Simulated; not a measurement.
TiO$_{2}$:
```cif
data_O8Ti4
_chemical_formula_sum 'Ti4 O8'
_space_group_name_H-M_alt 'Pnma'
_space_group_IT_number 62
_space_group_name_Hall '-P 2ac 2n'
_cell_length_a 5.97534
_cell_length_b 3.77137
_cell_length_c 9.04454
_cell_angle_alpha 90.000
_cell_angle_beta 90.000
_cell_angle_gamma 90.000
loop_
_space_group_symop_operation_xyz
  'x, y, z'
  '-x, -y, -z'
  '-x+1/2, -y, z+1/2'
  'x+1/2, y, -z+1/2'
  'x+1/2, -y+1/2, -z+1/2'
  '-x+1/2, y+1/2, z+1/2'
  '-x, y+1/2, -z'
  'x, -y+1/2, z'
loop_
_atom_site_label
_atom_site_type_symbol
_atom_site_symmetry_multiplicity
_atom_site_Wyckoff_symbol
_atom_site_fract_x
_atom_site_fract_y
_atom_site_fract_z
_atom_site_occupancy
Ti1 Ti 4 c 0.00533 0.75000 0.36395 1
O1 O 4 c 0.03248 0.25000 0.41740 1
O2 O 4 c 0.24792 0.25000 0.74070 1
```

Relaxed with PBE.

Problem. Give the optical modes at the zone centre with their infrared and Raman activity from DFPT, plane-wave PAW PBE.

Solution. Transverse frequencies, without the LO–TO term; a row sums one degenerate level.

```csv
ω (cm⁻¹),degeneracy,IR ((D/Å)²/amu),Raman (Å⁴/amu),activity,symmetry
26,1,0.00,0.65,Raman,Ag
74,1,0.15,0,IR,B3u
92,1,0.00,12,Raman,Ag
117,1,0.00,0,silent,Au
162,1,0.00,44,Raman,B2g
167,1,0.00,4.0,Raman,B1g
177,1,0.00,480,Raman,B3g
202,1,0.00,0.46,Raman,B2g
220,1,0.00,29,Raman,Ag
233,1,0.00,0,silent,Au
241,1,1.16,0,IR,B1u
241,1,0.00,30,Raman,B3g
249,1,0.00,6.8,Raman,B1g
250,1,43.72,0,IR,B2u
269,1,2.92,0,IR,B1u
282,1,2.01,0,IR,B3u
356,1,4.64,0,IR,B3u
373,1,0.00,0,silent,B2g
412,1,0.00,0,silent,Au
419,1,152.29,0,IR,B2u
432,1,113.99,0,IR,B1u
434,1,0.00,54,Raman,Ag
482,1,0.00,52,Raman,B2g
505,1,0.00,19,Raman,B2g
516,1,0.00,420,Raman,Ag
521,1,0.70,0,IR,B1u
596,1,174.46,0,IR,B3u
618,1,0.00,910,Raman,Ag
638,1,0.00,1200,Raman,B3g
638,1,0.00,23,Raman,B1g
663,1,59.14,0,IR,B3u
862,1,51.88,0,IR,B1u
981,1,0.00,15,Raman,B2g
```

Problem. How high does the top mode go among those that the LO–TO term moves?

Solution. 977 cm⁻¹ for q along x, 787 cm⁻¹ for q along y, 974 cm⁻¹ for q along z.

The first step of the workflow began from a Materials Project structure, measured or hypothetical; the Crystallography Open Database files this formula in space group No. 62, but the cells were not matched. It is not the phase usual at ambient conditions (space group No. 61, 136, 141). Symmetry was held in the PBE relaxation; phonons on a q-mesh show no instability. The run is not spin-polarised.

Potentials: the later of the program's two PAW sets.
